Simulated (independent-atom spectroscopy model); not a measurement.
**X-ray fluorescence of Cs₂Pt**

Material: Cs₂Pt, density 6.637 g/cm³ (from a DFT-relaxed cell). Calculated with the Sherman equation for a thick sample under monochromatic light: primary fluorescence only, ideal detector. Only a fixed set of main lines is modelled (Kα, Kβ; from Sc Lℓ, Lη, Lα, Lβ1-4,6,15, Lγ1-3; from Gd Mα and Mβ, which are rough), and Siegbahn partners within 80 eV are merged at their weighted mean. Lines under 1 keV or 0.3 % are left out.

Conditions: 40 keV photons, incidence 90°, take-off 30° from the surface.

| energy (keV) | assignment | relative intensity | depth (μm) |
| --- | --- | --- | --- |
| 4.285 | Cs Lα1,2 | 0.45 | 1.3 |
| 9.443 | Pt Lα1 | 1.2 | 4.1 |
| 11.071 | Pt Lβ1 | 1.1 | 6.0 |
| 11.248 | Pt Lβ2,15 | 0.38 | 6.2 |
| 30.625 | Cs Kα2 | 53.1 | 30 |
| 30.973 | Cs Kα1 | 100.0 | 30 |
| 34.964 | Cs Kβ1,3 | 35.2 | 37 |
| 35.819 | Cs Kβ2 | 7.6 | 38 |

The depth is the 1/e sampling depth of each line in this geometry.

Question: How do the shares of the listed intensity compare with the atomic fractions?

Answer: Cs: 98.6 % of the intensity, 66.7 % of the atoms; Pt: 1.4 % of the intensity, 33.3 % of the atoms. Excitation, fluorescence yield and absorption in the matrix differ from line to line.
